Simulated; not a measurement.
SrZrN₂ in space group R-3m (No. 166; Sr on 3a, Zr on 3b, N on 6c) at seven volumes, PBE in a plane-wave PAW code, shape and atoms relaxed at each. One row is withheld.

| V (Å³/atom) | P (GPa) | gap on the k-mesh (eV) |
|---|---|---|
| 13.373 | 17.45 | 0.16 |
| 13.814 | ? | ? |
| 14.255 | 4.91 | 0.26 |
| 14.696 | 0.00 | 0.31 |
| 15.137 | -4.19 | 0.34 |
| 15.577 | -7.75 | 0.38 |
| 16.018 | -10.77 | 0.40 |

Task: Fit the shown pressures and predict the withheld one.

Result: P = (3/2)B₀(x^(7/2) − x^(5/2))[1 + (3/4)(B′ − 4)(x − 1)] with x = (V₀/V)^(2/3). Least squares on the six rows gives V₀ = 14.696 Å³/atom, B₀ = 151 GPa, B′ = 4.34. At V = 13.814, x = 1.0421 and P = 10.69 GPa. The run itself gave 10.68 GPa.

Task: Do the same for the gap.

Result: A parabola in y = ln(V/V₀) gives E_g = 0.31 + (1.3)y + (-2)y² eV, coefficients rounded; at y = -0.0619 the unrounded fit gives 0.21 eV. The run gave 0.21 eV.

The workflow started from a Materials Project entry (that database holds measured and hypothetical structures alike); the Crystallography Open Database copy checked does not list it. Whether it is the stable phase at ambient conditions was not checked. The cell was relaxed with PBE under the symmetry of its start; whether a distortion lowers the energy is not shown. The run is not spin-polarised. Spin–orbit coupling is left out wherever it is not named.

Potentials: the later of the program's two PAW sets.
